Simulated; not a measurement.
Formation energies at 0 K from DFT-PBE with PAW potentials, against the elements in the same set-up, with no fitted corrections:

```
phase                                                  ΔH_f (eV/atom)
-----------------------------------------------------  --------------
GePd, Pnma (Ge on 4c, Pd on 4c)                                -0.451
GePd2, P-62m (Ge on 2c, Ge on 1b, Pd on 3g, Pd on 3f)          -0.532
```

**Question.** Is GePd5, C2/m (Pearson symbol mS24) stable against these phases and the elements? Estimate its formation energy too.

**Answer.** Its ΔH_f is -0.312 eV/atom. The lowest competing mixture is 0.50 GePd2 + 0.50 Pd (fractions of atoms) at -0.266 eV/atom, so it lies 46 meV/atom below it and is stable within this set. The full set behind this holds at least three quarters of the ordered compounds of these elements in the selection from the Crystallography Open Database that was checked; others could change the result.

Standing as an ambient phase not checked: GePd5, C2/m (Pearson symbol mS24); GePd, Pnma (Ge on 4c, Pd on 4c); GePd2, P-62m (Ge on 2c, Ge on 1b, Pd on 3g, Pd on 3f). All cells were relaxed under the symmetry of their starts (and spin orders); stability against distortions was not tested throughout. Rows with no word on spin ran without spin polarisation. Spin–orbit coupling is left out wherever it is not named.

Potentials: the earlier of the program's two PAW sets.

Formation energies count from the lowest solids of the elements computed at the same level, not from gases.
